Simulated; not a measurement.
A starting guess for Al$_{2}$Cu:

```yaml
crystal:
  lattice:
    - [-3.02000, 3.02000, 2.43000]
    - [3.02000, -3.02000, 2.43000]
    - [3.02000, 3.02000, -2.43000]
  atoms:
    - { symbol: Al, position: [0.65800, 0.15800, 0.81600] }
    - { symbol: Al, position: [0.84200, 0.65800, 0.50000] }
    - { symbol: Al, position: [0.15800, 0.34200, 0.50000] }
    - { symbol: Al, position: [0.34200, 0.84200, 0.18400] }
    - { symbol: Cu, position: [0.25000, 0.25000, 0.00000] }
    - { symbol: Cu, position: [0.75000, 0.75000, 0.00000] }
```

**Question.** What pressure and largest force component does the unnamed program at the PBEsol level (PAW) find here?

**Answer.** -2.4 GPa and 0.06 eV/Å.

**Question.** Cell and atoms are relaxed under the start's symmetry. What changes?

**Answer.** The volume shrinks by 2.2 % and the energy changes by -3 meV/atom; space group I4/mcm. Structure at the end of this first relaxation, on a 9×9×9 k-mesh:
```yaml
crystal:
  lattice:
    - [-3.00861, 3.00861, 2.39412]
    - [3.00861, -3.00861, 2.39412]
    - [3.00861, 3.00861, -2.39412]
  atoms:
    - { symbol: Al, position: [0.65859, 0.15859, 0.81719] }
    - { symbol: Al, position: [0.84141, 0.65859, 0.50000] }
    - { symbol: Al, position: [0.15859, 0.34141, 0.50000] }
    - { symbol: Al, position: [0.34141, 0.84141, 0.18281] }
    - { symbol: Cu, position: [0.25000, 0.25000, 0.00000] }
    - { symbol: Cu, position: [0.75000, 0.75000, 0.00000] }
```

The PBEsol relaxation kept the symmetry of its start. The run is not spin-polarised.

Potentials: the later of the program's two PAW sets.
